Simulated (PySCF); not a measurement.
## F3Ti (SMILES [F][Ti]([F])[F], multiplicity 2): values from several kinds of calculation

**Molecular properties.** Dipole moment: 0.00 D (CAM-B3LYP/def2-TZVPD, PySCF) [1]. Dipole moment: 0.00 D (PBE/def2-TZVPD, PySCF) [1]. Dipole moment: 0.00 D (ωB97X/def2-TZVPD, PySCF) [2]. Mean static polarisability: 30.9 bohr³ (CAM-B3LYP/def2-TZVPD, PySCF) [1]. Mean static polarisability: 37.3 bohr³ (PBE/def2-TZVPD, PySCF) [1]. Mean static polarisability: 31.0 bohr³ (ωB97X/def2-TZVPD, PySCF) [2].

[1] gas phase, geometry B3LYP-D3(BJ)/def2-SVP. [2] gas phase, geometry PBE0-D3(BJ)/def2-SVP.

Levels differ between rows, so values are not all on one footing.
